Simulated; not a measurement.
**Ga2O3 and its competing phases**

These are results of an electronic-structure code, DFT PBE, scalar-relativistic, plane waves, PAW, not measurements. All cells share a 420 eV cutoff and Γ-centred k meshes spaced at most about 0.3 Å⁻¹ (2π included). No spin polarisation.

Formation energies are uncorrected and refer to the elements' standard structures at the same level (O₂ as a molecule).

Temperature and zero-point effects are left out.

The competitors are the elements and 2 reference phases of this chemical system (from databases or known types: Ga2O, Ga2O3), relaxed at the same level; other known phases may be missing.

The candidate was reached from: ordered vacancies on the anion sites of cadmium iodide, changed on relaxing.

```
Ga O
1.0
     3.09327    0.00000    0.00000
     0.00000    1.98505    4.80207
     0.00000   -1.98505    4.80207
Ga O
2 3
Direct
  0.00000 0.10099 0.10099
  0.50000 0.78175 0.78175
  0.00000 0.66124 0.66124
  0.50000 0.97388 0.97388
  0.50000 0.24223 0.24223
```

Problem. Is it stable, and against what?

Solution. Not the lowest form: another structure of the same formula lies lower. Its formation energy is -1.759 eV/atom. The lowest competing phase at this composition is this:

| phase | space group | source | share of atoms | ΔE_f (eV/atom) |
| --- | --- | --- | --- | --- |
| Ga2O3 | C2/m (No. 12) | Materials Project | 1.0000 | -1.823 |

The candidate lies 64 meV/atom above this phase (63 meV/atom from unrounded values). The candidate matches no cell in the subsets of the Crystallography Open Database and the Materials Project at hand. It is metastable at best. Checks: phonons real on a 2×2×2 q mesh, imaginary between its points (to 10i cm⁻¹, which can come from the interpolation).
